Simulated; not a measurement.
Here is the system:

Si2N2O:
```yaml
crystal:
  lattice:
    - [4.48139, -2.77419, 0.00000]
    - [4.48139, 2.77419, 0.00000]
    - [0.00000, 0.00000, 4.89669]
  atoms:
    - { symbol: Si, position: [0.02656, 0.32739, 0.27090] }
    - { symbol: Si, position: [0.97344, 0.67261, 0.77090] }
    - { symbol: Si, position: [0.67261, 0.97344, 0.27090] }
    - { symbol: Si, position: [0.32739, 0.02656, 0.77090] }
    - { symbol: N, position: [0.09575, 0.34283, 0.61512] }
    - { symbol: N, position: [0.90425, 0.65717, 0.11512] }
    - { symbol: N, position: [0.65717, 0.90425, 0.61512] }
    - { symbol: N, position: [0.34283, 0.09575, 0.11512] }
    - { symbol: O, position: [0.79015, 0.20985, 0.22067] }
    - { symbol: O, position: [0.20985, 0.79015, 0.72067] }
```

This is the PBE-relaxed structure.

**Question.** All from the unnamed program at the PBE level (PAW), unless another level is named. Predict the band gap.

**Answer.** 4.91 eV (direct).

**Question.** Predict the formation energy from the elements (no fitted shifts).

**Answer.** -1.60 eV/atom.

**Question.** What about the valence-band maximum?

**Answer.** at Γ.

Space group Cmc2_1. The workflow started from a Materials Project entry (that database holds measured and hypothetical structures alike); the Crystallography Open Database files this formula in space group No. 36, but the cells were not matched. Whether it is the stable phase at ambient conditions was not checked. The cell was relaxed with PBE under the symmetry of its start; its stability against distortions is not shown here. The references are the lowest solids computed at this level, not always the standard phases (solids in place of the gases).

Potentials: the later of the program's two PAW sets.
